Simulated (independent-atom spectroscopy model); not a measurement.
Simulated survey. Each area is atoms × Dirac-Hartree-Slater cross section × dipole angular factor (unpolarised light) × TPP-2M mean free path, with flat transmission and tabulated elemental binding energies, so there are no chemical shifts. The TPP-2M gap parameter is set to 0, which shortens the paths if the solid is an insulator. At this photon energy non-dipole terms are ignored and TPP-2M is extrapolated. Listed are full shells bound by more than 14 eV, with kinetic energy above 150 eV and area above 1 % of the strongest (a doublet is listed only if both partners pass the cuts on binding and kinetic energy, and then whole if its stronger partner passes 1 %); Auger lines and the 2s levels of N, O and F are left out, and shallow levels are bands in real solids. Conditions: photon energy 2984.3 eV, 54.7° between source and analyser; density 6.191 g/cm³.

Problem. Which composition gives this spectrum?

| binding energy (eV) | relative intensity |
| --- | --- |
| 16.8 | 4.1 |
| 19.3 | 2.2 |
| 32.6 | 3.8 |
| 34.3 | 2.3 |
| 58.7 | 3.8 |
| 102.5 | 20.5 |
| 105.3 | 14.5 |
| 196.0 | 25.2 |
| 205.8 | 13.2 |
| 274.7 | 11.6 |
| 401.6 | 7.6 |
| 453.8 | 19.4 |
| 460.2 | 10.1 |
| 532.0 | 24.7 |
| 560.9 | 23.6 |
| 836.0 | 100.0 |
| 853.0 | 70.3 |
| 1128.0 | 86.9 |
| 1209.0 | 43.2 |
| 1362.0 | 30.3 |

In this model the signal per atom, relative to the largest, is 1.00 for the peak at 836.0, 0.236 for the peak at 560.9, 0.0758 for the peak at 401.6, 0.123 for the peak at 532.0.

A. La₂Ti₂N₃O
B. LaTiNO₂
C. La₃Ti₂N₃O₄
D. La₂Ti₂NO₄

Solution. B. Assignments: 16.8 La 5p3/2, 19.3 La 5p1/2, 32.6 Ti 3p, 34.3 La 5s, 58.7 Ti 3s, 102.5 La 4d5/2, 105.3 La 4d3/2, 196.0 La 4p3/2, 205.8 La 4p1/2, 274.7 La 4s, 401.6 N 1s, 453.8 Ti 2p3/2, 460.2 Ti 2p1/2, 532.0 O 1s, 560.9 Ti 2s, 836.0 La 3d5/2, 853.0 La 3d3/2, 1128.0 La 3p3/2, 1209.0 La 3p1/2, 1362.0 La 3s. Intensity over signal per atom gives La 100.0/1.00 ≈ 100, Ti 23.6/0.236 ≈ 100, N 7.6/0.0758 ≈ 100, O 24.7/0.123 ≈ 200, in the ratio 1 : 1 : 1 : 2.
